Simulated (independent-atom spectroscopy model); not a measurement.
## X-ray reflectivity of WO₃ / MgO

Model calculation of the specular X-ray reflectivity by Parratt recursion with Névot-Croce roughness and Henke factors; no beam divergence or background; θ is the grazing angle of incidence, not 2θ. Photon energy 10000 eV; layers from the top.

```tsv
layer	density (g/cm³)	thickness (nm)	roughness of its top (nm)
WO₃	6.29	9.1	0.17
MgO	3.58	substrate	0.6
```

```
θ (°)  log₁₀ R
  0.1    -0.02
 0.15    -0.03
  0.2    -0.05
 0.25    -0.43
  0.3    -0.82
 0.35    -1.26
  0.4    -1.77
 0.45    -2.25
  0.5    -2.45
 0.55    -2.45
  0.6    -2.48
 0.65    -2.60
  0.7    -2.80
 0.75    -3.07
  0.8    -3.32
 0.85    -3.44
  0.9    -3.43
 0.95    -3.42
    1    -3.46
 1.05    -3.57
  1.1    -3.73
 1.15    -3.91
  1.2    -4.04
 1.25    -4.08
  1.3    -4.07
 1.35    -4.09
  1.4    -4.14
 1.45    -4.24
  1.5    -4.36
 1.55    -4.47
  1.6    -4.54
 1.65    -4.57
  1.7    -4.59
 1.75    -4.62
  1.8    -4.67
 1.85    -4.75
  1.9    -4.83
 1.95    -4.90
    2    -4.95
 2.05    -4.99
  2.1    -5.02
 2.15    -5.06
  2.2    -5.11
 2.25    -5.17
  2.3    -5.23
 2.35    -5.28
  2.4    -5.32
 2.45    -5.36
  2.5    -5.40
 2.55    -5.44
```

The reflectivity stays below one half from 0.25° on. Away from its ends the grid shows 1 minimum deeper than 0.02 in log₁₀ R, and log₁₀ R is -5.4 at 2.55°.
